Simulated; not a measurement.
HfGe₂N₄:
```
CELL_PARAMETERS angstrom
      3.13334     0.00000     0.00000
     -1.56667     2.71355     0.00000
      0.00000     0.00000    41.00000
ATOMIC_POSITIONS crystal
  N  0.33333 0.66667 0.41288
  Ge 0.66667 0.33333 0.42630
  N  0.66667 0.33333 0.47156
  Hf 0.00000 0.00000 0.50000
  N  0.33333 0.66667 0.52844
  Ge 0.33333 0.66667 0.57370
  N  0.66667 0.33333 0.58712
```
Free-standing layer in the xy plane with vacuum along z and no interaction between images.

In-plane strain on the r²SCAN+D4-relaxed layer, atoms relaxed; the unnamed program at the r²SCAN+D4 level (PAW). Band edges on the k-mesh, from the upper vacuum level. Strained cells keep their symmetry and size, so buckling under compression is not allowed; words on stability below refer to the unstrained layer.

| strain x / y (%) | ΔE (meV/atom) | tension xx (N/m) | tension yy (N/m) | thickness (Å) | VBM (eV) | CBM (eV) |
|---|---|---|---|---|---|---|
| -4 / -4 | 72.5 | -26.00 | -26.00 | 7.32 | -6.47 | -5.06 |
| -2 / -2 | 17.3 | -11.93 | -11.93 | 7.23 | -6.50 | -4.87 |
| -1 / 0 | [?] | [?] | [?] | [?] | [?] | [?] |
| 0 / 0 | 0.0 | 0.00 | 0.00 | 7.14 | -6.55 | -4.78 |
| 1 / 0 | [?] | [?] | [?] | [?] | [?] | [?] |
| 2 / 2 | 15.8 | 9.94 | 9.94 | 7.07 | -6.63 | -5.05 |
| 4 / 4 | 60.0 | 18.04 | 18.04 | 6.99 | -6.71 | -5.45 |

Question: What belongs in the gaps?

Answer: 
- 1 / 0, ΔE (meV/atom): 1.6
- 1 / 0, tension xx (N/m): 4.16
- 1 / 0, tension yy (N/m): 1.15
- 1 / 0, thickness (Å): 7.12
- 1 / 0, VBM (eV): -6.55
- 1 / 0, CBM (eV): -4.80
- -1 / 0, ΔE (meV/atom): 1.7
- -1 / 0, tension xx (N/m): -4.41
- -1 / 0, tension yy (N/m): -1.18
- -1 / 0, thickness (Å): 7.16
- -1 / 0, VBM (eV): -6.51
- -1 / 0, CBM (eV): -4.80

Space group P-3m1 (MA2Z4 (octahedral core, outer Z over the far inner Z)-type). The layer was typed in or built on a layer type; whether it exists free-standing was not checked. Symmetry was held in the r²SCAN+D4 relaxation; its stability against distortions is not shown here. The run is not spin-polarised. Spin–orbit coupling is left out wherever it is not named.

Potentials: the later of the program's two PAW sets.
